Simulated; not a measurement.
GeTe:
```xyz
2
Lattice="2.0661 1.1929 3.4651 -2.0661 1.1929 3.4651 0.0000 -2.3857 3.4651" Properties=species:S:1:pos:R:3 pbc="T T T"
Ge     0.0000     0.0000     2.4725
Te     0.0000     0.0000     7.9228
```

Relaxed with LDA. Special points in fractions of this cell's reciprocal vectors: Γ (0.000, 0.000, 0.000); T (0.500, 0.500, 0.500); H2 (0.754, 0.246, 0.500); H0 (0.500, -0.246, 0.246); L (0.500, 0.000, 0.000); S0 (0.373, -0.373, 0.000); S2 (0.627, 0.000, 0.373); F (0.500, 0.000, 0.500).

Q: List the band energies nearest the valence-band maximum at these points for LDA (plane waves, PAW).

A: In eV from the valence-band maximum; about four levels below and three above (degenerate sets whole), none deeper than 8.9 eV; points with the same levels are listed once.

```
k                     below           above
--  -----------------------  --------------
Γ   -4.71 -1.87 -1.82 -1.82  3.06 3.47 3.47
T         -1.49 -1.49 -0.30  0.49 0.49 1.09
H2  -8.44 -5.14 -5.09 -0.56  1.10 5.40 5.42
L         -1.78 -1.67 -0.13  0.37 0.59 0.69
S0  -8.50 -5.53 -3.28 -2.78  3.33 3.91 4.64
F   -7.56 -5.76 -3.79 -3.78  2.11 5.62 5.95
```

Space group R3m. The LDA relaxation kept the symmetry of its start; of distortions, only those at the zone centre were tested. Scalar-relativistic: spin–orbit coupling is off unless named, which matters more the heavier the elements.

Potentials: the later of the program's two PAW sets.
